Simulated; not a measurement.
Input and command of a calculation (plane waves; scalar-relativistic PAW potentials unless the input names others):

```yaml
crystal:
  lattice:
    - [3.8917133485, 0.0, 0.0]
    - [0.0, 3.8917133485, 0.0]
    - [0.0, 0.0, 3.8917133485]
  atoms:
    - { symbol: Ta, position: [0.0, 0.0, 0.0] }
    - { symbol: Rh, position: [0.5, 0.5, 0.0] }
    - { symbol: Rh, position: [0.0, 0.5, 0.5] }
    - { symbol: Rh, position: [0.5, 0.0, 0.5] }
basis:
  ecutwfc: 420
kpoints:
  mp_grid: { grid: [9, 9, 9] }
hamiltonian:
  xc: pbe
scf:
  occupations: { method: gaussian, width: 0.1 }
  max_iter: 60
output:
  forces: true
  eigenvalues: true
  stress: true
magnetization:
  spin_polarized: [1, 2]
```

```bash
dft run input.yaml --threads 1 --pin off --max-ram 3072MiB --backend cpu --events-out ev --progress --plain --runs-dir out
```

**Question.** What is wrong with this input?

**Answer.** The program refuses it, because of a value of the wrong type (magnetization.spin_polarized: not typed → [1, 2]). Without that key it is accepted.

Abridged log:
```
Error: YAML parse error: error: line 25 column 19: expected string scalar
  --> <input>:25:19
   |
23 |   stress: true
24 | magnetization:
25 |   spin_polarized: [1, 2]
   |                   ^ expected string scalar
```